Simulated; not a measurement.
An input:

Input:
```yaml
crystal:
  lattice:
    - [2.9970008075, 0.0, 0.0]
    - [-1.4985004038, 2.5954788345, 0.0]
    - [0.0, 0.0, 18.661]
  atoms:
    - { symbol: Mo, position: [0.6666666667, 0.3333333333, 0.36492] }
    - { symbol: Mo, position: [0.3333333333, 0.6666666667, 0.63508] }
    - { symbol: Mo, position: [0.3333333333, 0.6666666667, 0.86492] }
    - { symbol: Mo, position: [0.6666666667, 0.3333333333, 0.13508] }
    - { symbol: Ti, position: [0.0, 0.0, 0.5] }
    - { symbol: Ti, position: [0.0, 0.0, 0.0] }
    - { symbol: Al, position: [0.0, 0.0, 0.75] }
    - { symbol: Al, position: [0.0, 0.0, 0.25] }
    - { symbol: C, position: [0.3333333333, 0.6666666667, 0.42751] }
    - { symbol: C, position: [0.6666666667, 0.3333333333, 0.57249] }
    - { symbol: C, position: [0.6666666667, 0.3333333333, 0.92751] }
    - { symbol: C, position: [0.3333333333, 0.6666666667, 0.07249] }
kpoints:
  mp_grid: { grid: [9, 9, 2] }
basis: { xc_grid: 2 }
hamiltonian:
  xc: pbe
  pseudopotentials: { paw: { folder: ./paw }, kind: paw }
scf:
  occupations: { method: gaussian, width: 0.05 }
relax:
  f_tol: 0.02
  max_steps: 150
  cell: {}
output: { eigenvalues: true }
```

### Question
How many symmetry operations and irreducible k-points will the run report?

### Answer
24 operations, 24 of 162 k-points.

### Question
With a cutoff of 420 eV, how many plane waves at Γ?

### Answer
2751.

It took about 3 core-minutes (a rough figure) on shared server cores.

Space group P6_3/mmc. The start of the workflow was typed in or built on a structure type; neither database checked (COD, Materials Project) lists it. Whether it is the stable phase at ambient conditions was not checked. The cell was relaxed with PBE under the symmetry of its start; its stability against distortions is not shown here. The run is not spin-polarised.

Potentials: the earlier of the program's two PAW sets.

The program is a plane-wave DFT code.
